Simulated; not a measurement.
Ga$_{2}$S$_{3}$:
```
Ga2S3
1.0
    5.71897     3.27508     0.00000
   -5.71897     3.27508     0.00000
   -3.68059     0.00000     6.10261
Ga S
4 6
Direct
  0.86177   0.26784   0.38031
  0.73216   0.13823   0.88031
  0.55416   0.64132   0.37004
  0.35868   0.44584   0.87004
  0.57385   0.25421   0.49685
  0.74579   0.42615   0.99685
  0.23933   0.58293   0.48651
  0.41707   0.76067   0.98651
  0.08932   0.09413   0.01727
  0.90587   0.91068   0.51727
```

Relaxed with PBE. Special points in fractions of this cell's reciprocal vectors: Γ (0.000, 0.000, 0.000); C (0.362, 0.362, 0.000); C2 (-0.362, 0.638, 0.000); Y2 (-0.500, 0.500, 0.000); M2 (-0.500, 0.500, 0.500); D (-0.269, 0.731, 0.500); D2 (0.269, 0.269, 0.500); A (0.000, 0.000, 0.500); L2 (0.000, 0.500, 0.500); V2 (0.000, 0.500, 0.000).

Q: List the band energies nearest the valence-band maximum at these points for plane-wave PAW PBE.

A: In eV from the valence-band maximum; about four levels below and three above (degenerate sets whole), none deeper than 8.9 eV; points with the same levels are listed once.

```tsv
k	below	above
Γ	-1.03 -0.71 -0.52 0.00	1.67 2.32 2.94
C	-1.41 -1.22 -1.03 -0.17	2.41 2.70 2.74
Y2	-1.67 -1.39 -1.26 -0.18	2.81 2.83 3.09
M2	-1.35 -1.35 -0.52 -0.52	2.51 2.51 3.20 3.20
D	-1.33 -1.33 -0.57 -0.57	2.67 2.67 3.04 3.04
A	-1.11 -1.11 -0.57 -0.57	2.82 2.82 3.92 3.92
L2	-1.52 -1.09 -0.79 -0.52	2.63 2.86 3.31
V2	-1.34 -1.29 -1.05 -0.10	2.44 2.63 2.99
```

Space group Cc. The workflow started from a Materials Project entry (that database holds measured and hypothetical structures alike); the Crystallography Open Database files this formula in space group No. 9, but the cells were not matched. Its standing as an ambient phase is unchecked. Symmetry was held in the PBE relaxation; whether a distortion lowers the energy is not shown. Spin–orbit coupling is left out wherever it is not named.

Potentials: the earlier of the program's two PAW sets.
